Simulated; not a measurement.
According to the unnamed program at the PBE level (PAW), P$_{2}$Ru in the orthorhombic phase (Pnnm; Ru on 2a, P on 4g) relaxes to a = 5.140 Å, b = 5.922 Å, c = 2.900 Å. Against the elements it lies at -61 kJ/mol-atom, with no fitted shifts.

It is gapped at this level: 0.49 eV (indirect). The electron mass is 0.40, 0.83, 1.9 mₑ (principal values).

An equation-of-state fit gives a bulk modulus of 185 GPa.

The workflow started from an entry of the Crystallography Open Database (COD). Whether it is the stable phase at ambient conditions was not checked. The PBE relaxation kept the symmetry of its start; whether a distortion lowers the energy is not shown. The run is not spin-polarised. The references are the lowest solids computed at this level, not always the standard phases. Spin–orbit coupling is left out wherever it is not named.

Potentials: the later of the program's two PAW sets.
